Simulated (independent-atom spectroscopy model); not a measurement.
# Angle-resolved photoemission from 1.3 nm CeO₂ on InP

Calculated: angle-resolved photoelectron peak ratio of a uniform film on a substrate, with effective attenuation lengths from TPP-2M inelastic mean free paths (nominal band gaps) corrected for elastic scattering by the single-scattering albedo, Dirac-Hartree-Slater cross sections, magic-angle geometry in the dipole approximation. Angles are from the surface normal. Film CeO₂ (6.97 g/cm³) on InP (4.81 g/cm³), photon energy 1486.7 eV, peaks Ce 3d5/2 (film) and In 3d5/2 (substrate).

Attenuation lengths: 0.962 nm for the film peak in the film, 1.49 nm for the substrate peak in the film and 1.98 nm in the substrate.

The ratio is R = R∞·[1 − exp(−d/(L_f cos θ))]/exp(−d/(L_s cos θ)), with L_f and L_s the first two lengths and R∞ = 1.356 the ratio of the bulk signals, which holds the third.

```csv
emission angle (°),film/substrate ratio
0,2.41
10,2.46
20,2.62
30,2.94
40,3.52
45,3.98
50,4.64
55,5.63
```
